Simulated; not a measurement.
Input:

Input:
```yaml
crystal:
  lattice:
    - [3.3099999625, 0.0, 0.0]
    - [-1.6549999813, 2.8665440541, 0.0]
    - [0.0, 0.0, 5.27614]
  atoms:
    - { symbol: Sc, position: [0.3333333333, 0.6666666667, 0.75] }
    - { symbol: Sc, position: [0.6666666667, 0.3333333333, 0.25] }
kpoints:
  mp_grid: { grid: [11, 11, 6] }
basis: { xc_grid: 2 }
hamiltonian:
  xc: lda
  pseudopotentials: { paw: { folder: ./paw }, kind: paw }
scf:
  occupations: { method: gaussian, width: 0.1 }
relax:
  f_tol: 0.02
  max_steps: 150
  cell: {}
output: { eigenvalues: true }
```

Output (shortened):

```
Pseudopotential: Sc, paw, valence charge 11
Functional definition: SPW92
Crystal: 2 atoms, lattice volume = 50.061 Å³
Basis set: ecut = 420 eV, 989 PW (Γ), exchange–correlation on 48×48×72 points (8 copies of the dense FFT grid, shifted against one another)
Bands: 15, of which v1, the nominal top of the filled ones, is band 11 counted from 1 (10 counted from 0)
Symmetry: 24 space group operations
Space group: P63/mmc (ITA 194), of the structure as read, at distance tolerance 3.7e-5 Å
k-points: 64 of 726
SCF iter   1: F=—  HF=-4178.071547 eV  |F-HF|=—  |Δ(HF+E_count)|=         —  Δρ=2.39e-2  dr2=3.69e-1  ethr=3.10e-3  ⟨swp⟩=3.1  Hψ=3720  notcnv=0
preconditioner: auto → none
SCF iter   2: F=—  HF=-4177.982203 eV  |F-HF|=—  |Δ(HF+E_count)|=   8.93e-2  Δρ=1.34e-2  dr2=1.27e-1  ethr=1.68e-3  ⟨swp⟩=2.0  Hψ=1694  notcnv=0  defer=6
SCF iter   3: F=—  HF=-4177.939224 eV  |F-HF|=—  |Δ(HF+E_count)|=   4.30e-2  Δρ=8.60e-4  dr2=2.43e-4  ethr=5.79e-4  ⟨swp⟩=3.0  Hψ=1779  notcnv=0  defer=6
SCF iter   4: F=—  HF=-4177.939468 eV  |F-HF|=—  |Δ(HF+E_count)|=   2.45e-4  Δρ=6.71e-5  dr2=1.35e-6  ethr=1.10e-6  ⟨swp⟩=2.5  Hψ=1602  notcnv=0  defer=6
SCF iter   5: F=—  HF=-4177.939469 eV  |F-HF|=—  |Δ(HF+E_count)|=   8.81e-7  Δρ=1.25e-5  dr2=6.72e-8  ethr=6.14e-9  ⟨swp⟩=1.9  Hψ=1186  notcnv=0  defer=6
SCF iter   6: F=-4177.939469 eV  HF=-4177.939469 eV  |F-HF|=5.00e-11  |Δ(HF+E_count)|=   2.32e-8  Δρ=8.38e-7  dr2=2.33e-10  ethr=3.06e-10  ⟨swp⟩=2.4  Hψ=3623  notcnv=0
SCF 1 converged in 6 iterations: F = -4177.939469 eV  dr2 = 2.33e-10
relax step   1: F+E_penalty+E_count = -4177.93946919 eV  Δ(F+E_penalty+E_count) = +0.000e0 eV  max|allowed force component| = 7.401e-17 eV/Å  Δτ_max = 0.0000 Å  P = -5.414 GPa  Ω = 50.061 Å³  (6 SCF iters, dr2 threshold 1.00e-7 eV, accepted)
Crystal: 2 atoms, lattice volume = 44.721 Å³
Basis set: ecut = 420 eV, 881 PW (Γ), exchange–correlation on 48×48×72 points (8 copies of the dense FFT grid, shifted against one another)
iter 1 solved again at ethr=4.54e-6 eV; its pass at ethr=3.10e-3 eV (dr2=9.99e-4 eV) is discarded
SCF iter   1: F=—  HF=-4178.037427 eV  |F-HF|=—  |Δ(HF+E_count)|=         —  Δρ=1.65e-3  dr2=1.02e-3  ethr=4.54e-6  ⟨swp⟩=2.1  Hψ=6796  notcnv=0
preconditioner: auto → none
SCF iter   2: F=—  HF=-4178.037068 eV  |F-HF|=—  |Δ(HF+E_count)|=   3.58e-4  Δρ=5.89e-4  dr2=7.72e-5  ethr=4.54e-6  ⟨swp⟩=2.8  Hψ=1635  notcnv=0
SCF iter   3: F=—  HF=-4178.037051 eV  |F-HF|=—  |Δ(HF+E_count)|=   1.74e-5  Δρ=1.47e-4  dr2=3.89e-6  ethr=3.51e-7  ⟨swp⟩=1.9  Hψ=1117  notcnv=0
iter 4 did not close the SCF: its close was put off for the readings that it lacked (scf_convergence_deferred on its scf_iter line)
SCF iter   4: F=-4178.037053 eV  HF=-4178.037053 eV  |F-HF|=2.12e-8  |Δ(HF+E_count)|=   2.45e-6  Δρ=1.61e-5  dr2=9.55e-8  ethr=1.77e-8  ⟨swp⟩=2.0  Hψ=1132  notcnv=0
iter 5 did not close the SCF: its close was put off for the readings that it lacked (scf_convergence_deferred on its scf_iter line)
SCF iter   5: F=-4178.037053 eV  HF=-4178.037053 eV  |F-HF|=3.98e-10  |Δ(HF+E_count)|=   3.87e-8  Δρ=1.80e-6  dr2=1.18e-9  ethr=4.34e-10  ⟨swp⟩=2.0  Hψ=1175  notcnv=0
SCF iter   6: F=-4178.037053 eV  HF=-4178.037053 eV  |F-HF|=7.28e-12  |Δ(HF+E_count)|=  1.82e-10  Δρ=1.76e-7  dr2=7.39e-12  ethr=5.36e-12  ⟨swp⟩=1.0  Hψ=2770  notcnv=0
SCF 2 converged in 6 iterations: F = -4178.037053 eV  dr2 = 7.39e-12
relax step   2: F+E_penalty+E_count = -4178.03705330 eV  Δ(F+E_penalty+E_count) = -9.758e-2 eV  max|allowed force component| = 1.850e-16 eV/Å  Δτ_max = 0.0000 Å  P = +0.418 GPa  Ω = 44.721 Å³  energy of the carried Pulay correction = +3.086e-4 eV  (6 SCF …
Crystal: 2 atoms, lattice volume = 45.007 Å³
iter 1 solved again at ethr=1.44e-7 eV; its pass at ethr=3.10e-3 eV (dr2=3.18e-5 eV) is discarded
SCF iter   1: F=—  HF=-4178.038670 eV  |F-HF|=—  |Δ(HF+E_count)|=         —  Δρ=2.97e-4  dr2=3.04e-5  ethr=1.44e-7  ⟨swp⟩=2.0  Hψ=6787  notcnv=0
preconditioner: auto → none
SCF iter   2: F=—  HF=-4178.038665 eV  |F-HF|=—  |Δ(HF+E_count)|=   5.55e-6  Δρ=1.25e-4  dr2=3.98e-6  ethr=1.38e-7  ⟨swp⟩=1.9  Hψ=1058  notcnv=0
iter 3 did not close the SCF: its close was put off for the readings that it lacked (scf_convergence_deferred on its scf_iter line)
SCF iter   3: F=-4178.038665 eV  HF=-4178.038665 eV  |F-HF|=2.24e-8  |Δ(HF+E_count)|=   9.39e-8  Δρ=2.38e-5  dr2=1.25e-7  ethr=1.81e-8  ⟨swp⟩=1.3  Hψ=985  notcnv=0
iter 4 did not close the SCF: its close was put off for the readings that it lacked (scf_convergence_deferred on its scf_iter line)
SCF iter   4: F=-4178.038665 eV  HF=-4178.038665 eV  |F-HF|=1.97e-9  |Δ(HF+E_count)|=   2.82e-8  Δρ=3.26e-6  dr2=3.91e-9  ethr=5.70e-10  ⟨swp⟩=2.0  Hψ=1152  notcnv=0
iter 5 did not close the SCF: its close was put off for the readings that it lacked (scf_convergence_deferred on its scf_iter line)
SCF iter   5: F=-4178.038665 eV  HF=-4178.038665 eV  |F-HF|=5.46e-12  |Δ(HF+E_count)|=  7.85e-10  Δρ=2.02e-7  dr2=9.80e-12  ethr=1.78e-11  ⟨swp⟩=2.5  Hψ=1682  notcnv=0
SCF iter   6: F=-4178.038665 eV  HF=-4178.038665 eV  |F-HF|=0.00e0  |Δ(HF+E_count)|=  5.46e-12  Δρ=3.50e-8  dr2=1.99e-13  ethr=1.00e-12  ⟨swp⟩=1.0  Hψ=2176  notcnv=0
SCF 3 converged in 6 iterations: F = -4178.038665 eV  dr2 = 1.99e-13
relax step   3: F+E_penalty+E_count = -4178.03866465 eV  Δ(F+E_penalty+E_count) = -1.611e-3 eV  max|allowed force component| = 7.401e-17 eV/Å  Δτ_max = 0.0000 Å  P = -0.006 GPa  Ω = 45.007 Å³  energy of the carried Pulay correction = +2.913e-4 eV  (6 SCF …
Crystal: 2 atoms, lattice volume = 44.991 Å³
iter 1 solved again at ethr=5.08e-9 eV; its pass at ethr=3.10e-3 eV (dr2=1.12e-6 eV) is discarded
SCF iter   1: F=—  HF=-4178.038712 eV  |F-HF|=—  |Δ(HF+E_count)|=         —  Δρ=7.32e-5  dr2=1.43e-6  ethr=5.08e-9  ⟨swp⟩=2.7  Hψ=6431  notcnv=0
preconditioner: auto → none
SCF iter   2: F=—  HF=-4178.038712 eV  |F-HF|=—  |Δ(HF+E_count)|=   1.11e-7  Δρ=3.38e-5  dr2=2.44e-7  ethr=5.08e-9  ⟨swp⟩=1.2  Hψ=970  notcnv=0
iter 3 did not close the SCF: its close was put off for the readings that it lacked (scf_convergence_deferred on its scf_iter line)
SCF iter   3: F=-4178.038712 eV  HF=-4178.038712 eV  |F-HF|=7.13e-10  |Δ(HF+E_count)|=   2.51e-8  Δρ=4.40e-6  dr2=4.15e-9  ethr=1.11e-9  ⟨swp⟩=1.0  Hψ=960  notcnv=0
iter 4 did not close the SCF: its close was put off for the readings that it lacked (scf_convergence_deferred on its scf_iter line)
SCF iter   4: F=-4178.038712 eV  HF=-4178.038712 eV  |F-HF|=8.28e-11  |Δ(HF+E_count)|=  6.03e-10  Δρ=4.86e-7  dr2=9.06e-11  ethr=1.88e-11  ⟨swp⟩=2.0  Hψ=1145  notcnv=0
iter 5 did not close the SCF: its close was put off for the readings that it lacked (scf_convergence_deferred on its scf_iter line)
SCF iter   5: F=-4178.038712 eV  HF=-4178.038712 eV  |F-HF|=9.09e-13  |Δ(HF+E_count)|=  4.00e-11  Δρ=5.49e-8  dr2=7.41e-13  ethr=1.00e-12  ⟨swp⟩=2.2  Hψ=1571  notcnv=0
SCF iter   6: F=-4178.038712 eV  HF=-4178.038712 eV  |F-HF|=9.09e-13  |Δ(HF+E_count)|=  9.09e-13  Δρ=1.18e-8  dr2=1.93e-14  ethr=1.00e-12  ⟨swp⟩=1.0  Hψ=2176  notcnv=0
SCF 4 converged in 6 iterations: F = -4178.038712 eV  dr2 = 1.93e-14
relax step   4: F+E_penalty+E_count = -4178.03871218 eV  Δ(F+E_penalty+E_count) = -4.753e-5 eV  max|allowed force component| = 7.864e-17 eV/Å  Δτ_max = 0.0000 Å  P = +0.007 GPa  Ω = 44.991 Å³  energy of the carried Pulay correction = +2.922e-4 eV  (6 SCF …
Crystal: 2 atoms, lattice volume = 44.991 Å³
iter 1 solved again at ethr=8.94e-10 eV; its pass at ethr=3.10e-3 eV (dr2=1.97e-7 eV) is discarded
SCF iter   1: F=—  HF=-4178.038489 eV  |F-HF|=—  |Δ(HF+E_count)|=         —  Δρ=6.25e-5  dr2=2.24e-7  ethr=8.94e-10  ⟨swp⟩=3.0  Hψ=6711  notcnv=0
preconditioner: auto → none
SCF iter   2: F=—  HF=-4178.038489 eV  |F-HF|=—  |Δ(HF+E_count)|=   5.36e-8  Δρ=3.08e-5  dr2=5.47e-8  ethr=8.94e-10  ⟨swp⟩=2.0  Hψ=1602  notcnv=0
SCF iter   3: F=—  HF=-4178.038489 eV  |F-HF|=—  |Δ(HF+E_count)|=   2.71e-8  Δρ=2.13e-6  dr2=1.22e-9  ethr=2.49e-10  ⟨swp⟩=1.3  Hψ=1045  notcnv=0
iter 4 did not close the SCF: its close was put off for the readings that it lacked (scf_convergence_deferred on its scf_iter line)
SCF iter   4: F=-4178.038489 eV  HF=-4178.038489 eV  |F-HF|=9.09e-13  |Δ(HF+E_count)|=  3.52e-10  Δρ=3.60e-7  dr2=1.65e-11  ethr=5.56e-12  ⟨swp⟩=2.2  Hψ=1570  notcnv=0
iter 5 did not close the SCF: its close was put off for the readings that it lacked (scf_convergence_deferred on its scf_iter line)
SCF iter   5: F=-4178.038489 eV  HF=-4178.038489 eV  |F-HF|=0.00e0  |Δ(HF+E_count)|=  1.82e-12  Δρ=1.91e-8  dr2=7.09e-14  ethr=1.00e-12  ⟨swp⟩=1.0  Hψ=960  notcnv=0
iter 6 did not close the SCF: its close was put off for the readings that it lacked (scf_convergence_deferred on its scf_iter line)
SCF iter   6: F=-4178.038489 eV  HF=-4178.038489 eV  |F-HF|=1.82e-12  |Δ(HF+E_count)|=    0.00e0  Δρ=2.27e-9  dr2=7.54e-16  ethr=1.00e-12  ⟨swp⟩=1.0  Hψ=960  notcnv=0
iter 7 did not close the SCF: its close was put off for the readings that it lacked (scf_convergence_deferred on its scf_iter line)
SCF iter   7: F=-4178.038489 eV  HF=-4178.038489 eV  |F-HF|=0.00e0  |Δ(HF+E_count)|=    0.00e0  Δρ=3.80e-10  dr2=3.11e-17  ethr=1.00e-12  ⟨swp⟩=1.0  Hψ=960  notcnv=0
SCF iter   8: F=-4178.038489 eV  HF=-4178.038489 eV  |F-HF|=0.00e0  |Δ(HF+E_count)|=    0.00e0  Δρ=1.98e-11  dr2=1.14e-19  ethr=1.00e-12  ⟨swp⟩=1.0  Hψ=2176  notcnv=0
SCF 5 converged in 8 iterations: F = -4178.038489 eV  dr2 = 1.14e-19
relax step   5: F+E_penalty+E_count = -4178.03848907 eV  Δ(F+E_penalty+E_count) = +2.231e-4 eV  max|allowed force component| = 1.665e-16 eV/Å  Δτ_max = 0.0000 Å  P = +0.004 GPa  Ω = 44.991 Å³  stress off target by 4.50e-3 GPa  SCF on the basis re-selected at …
basis re-selected at this cell: Δ(F+E_penalty+E_count) = +2.231e-4 eV, ΔP = -0.003 GPa vs the last step
the relaxation is at rest under the 24 symmetry operations that the run kept from its start: a minimum is not shown …
SCF converged after 8 iterations
Stability not checked: this state was not tested for a lower state beside it, because too few of the mixer's solves of this state at the end of the SCF gave a …
Free energy (F): -4178.038489 eV
Harris-Foulkes:  -4178.038489 eV  (|F-HF|=0.00e0)
Internal energy: -4178.022004 eV  (E = F + TS)
E sigma→0 (E₀):  -4178.030247 eV
Entropy (-TS):   -0.016485 eV (-8.242 meV/atom)
Fermi energy:    9.909023 eV
--- Per-component energies (eV) ---
  E_band       = -314.852288
  E_kinetic    = 415.835378
  E_local      = -1626.551916  (includes V_loc(G=0)·N_el)
  E_nonlocal   = 293.530012
  E_hartree    = 580.097328
  E_xc         = -169.621382
  E_vxc        = -209.790691  (∫ρ·V_xc dr)
  E_paw        = -1890.066720  (= ΣΔE_a)
  E_vpaw       = -348.069787  (= ΣTr[D̂ρ^β])
  E_aug_tail   = 0.000059  (compensation charges beyond the density's cutoff)
  E_ewald      = -1781.854610
  E_core_change = 0.609846  (= ΣΔE_core)
  E_smearing   = -0.016485  (= −TS)
  E_closure    = 0.000000  (closes the sum)
  Σ components = -4178.038489   (vs F -4178.038489, Δ=0.00e0)
  [band-id]    e_kinetic+e_local+e_nonlocal+2·e_hartree+e_vxc+e_vpaw+e_augmentation_tail = -314.852288   (vs E_band -314.852288, Δ=-4.26e-9)
--- Forces (eV/Å), atoms counted from 1 ---
  atom   1  Sc     0.00000000     0.00000000     0.00000000
  atom   2  Sc     0.00000000     0.00000000     0.00000000
  max |Σ_I F_I| component: 1.85e-17 eV/Å
--- Stress (GPa, compression-positive) ---
        0.004504       0.000000       0.000000
        0.000000       0.004504       0.000000
        0.000000       0.000000       0.001987
  P = ⅓ Tr σ = 0.0037 GPa (0.037 kbar)
--- Band table (eV; the first three rows and the last of 64) ---
  k-point 0: bands = ["-38.7850", "-38.6720", "-17.9819", "-17.5044", "-17.5044", "-17.4094", "-17.4094", "-17.3638", "4.6805", "8.1503", "10.9057", "11.5442", "11.5442", "11.9019", "12.0658"]
  k-point 1: bands = ["-38.7775", "-38.6796", "-17.9423", "-17.4981", "-17.4981", "-17.4158", "-17.4158", "-17.4071", "4.8871", "7.9524", "10.7376", "11.4404", "11.4404", "11.7612", "11.9320"]
  k-point 2: bands = ["-38.7570", "-38.7005", "-17.8326", "-17.5238", "-17.4808", "-17.4808", "-17.4332", "-17.4332", "5.4764", "7.2901", "10.6654", "11.3587", "11.3587", "11.3927", "11.6603"]
  k-point 63: bands = ["-38.6743", "-38.6743", "-17.8619", "-17.8619", "-17.6895", "-17.6895", "-17.4660", "-17.4660", "9.2262", "9.2262", "9.9574", "9.9574", "10.2651", "10.2651", "12.4564"]
--- Relaxed structure (4 steps of the walk, 4 accepted, 1 SCFs on fresh bases) ---
  F+E_penalty+E_count = -4178.03848907 eV   max|allowed force component| = 1.665e-16 eV/Å   (the final SCF, on the basis selected at the relaxed cell)
  cell:  # Å, volume = 44.9915 Å³
    - [3.2279451859478736, 2.815197431975086e-11, 0.0]
    - [-1.613972592998317, 2.7954825330404662, 0.0]
    - [0.0, 0.0, 4.985940095292835]
  atoms:
    - { symbol: Sc, position: [0.3333333333333334, 0.6666666666666667, 0.75] }
    - { symbol: Sc, position: [0.6666666666666667, 0.33333333333333337, 0.24999999999999997] }
```

Cost: very roughly 12 core-seconds on shared cores.

Space group P6_3/mmc (hcp (Mg type)). The cell was relaxed with LDA under the symmetry of its start. No spin polarisation was allowed.

Potentials: the earlier of the program's two PAW sets. The files were generated under PBE; for other functionals the program regenerates the frozen cores, and for LDA and PBEsol the local potential too.

The program is a plane-wave DFT code.
